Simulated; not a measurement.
KF:
```xyz
2
Lattice="0.0000 2.6851 2.6851 2.6851 0.0000 2.6851 2.6851 2.6851 0.0000" Properties=species:S:1:pos:R:3 pbc="T T T"
K      0.0000     0.0000     0.0000
F      2.6851     2.6851     2.6851
```

Relaxed with HSE06. Special points in fractions of this cell's reciprocal vectors: Γ (0.000, 0.000, 0.000); X (0.500, 0.000, 0.500); U (0.625, 0.250, 0.625); K (0.375, 0.375, 0.750); L (0.500, 0.500, 0.500); W (0.500, 0.250, 0.750).

Q: List the band energies nearest the valence-band maximum at these points for HSE06 (plane waves, PAW).

A: In eV from the valence-band maximum; about four levels below and three above (degenerate sets whole), none deeper than 8.9 eV; points with the same levels are listed once.

| k | below | above |
|---|---|---|
| Γ | 0.00 0.00 0.00 | 8.10 12.98 12.98 12.98 |
| X | -0.20 -0.05 -0.05 | 10.31 12.55 13.80 |
| U | -0.33 -0.19 -0.18 | 11.06 12.82 13.37 |
| L | -0.76 -0.34 -0.34 | 11.15 12.56 14.47 14.47 |
| W | -0.40 -0.15 -0.15 | 11.85 11.85 13.52 |

Space group Fm-3m (rock salt). The cell was relaxed with HSE06 under the symmetry of its start. The hybrid was solved on a coarse mesh, the path and, where they were found, the r²SCAN edge points; its band edges are the extreme levels among these.

Potentials: the earlier of the program's two PAW sets. The files were generated under PBE; for other functionals the program regenerates the frozen cores, and for LDA and PBEsol the local potential too.
